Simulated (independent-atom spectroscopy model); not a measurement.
## Ion backscattering of Nd₄FeSn₈

Material: Nd₄FeSn₈, density 7.524 g/cm³ (from a DFT-relaxed cell). Simulated ion backscattering from a thin film (Rutherford cross sections with L'Ecuyer screening, mean atomic weights, no energy loss or resonances); ideal resolution, and atoms about as light as the ion give no peak.

Conditions: 1 MeV ⁴He ions, scattering angle 150°.

| energy (keV) | assignment | relative intensity | kinematic factor | cross section (b/sr) |
| --- | --- | --- | --- | --- |
| 765 | Fe | 3.4 | 0.7649 | 3.96 |
| 882 | Sn | 100.0 | 0.8817 | 14.6 |
| 902 | Nd | 71.7 | 0.9016 | 20.9 |

**Question.** How do the shares of the listed intensity compare with the atomic fractions?

**Answer.** Sn: 57.1 % of the intensity, 61.5 % of the atoms; Nd: 40.9 % of the intensity, 30.8 % of the atoms; Fe: 1.9 % of the intensity, 7.7 % of the atoms. The Rutherford cross section grows roughly as Z².
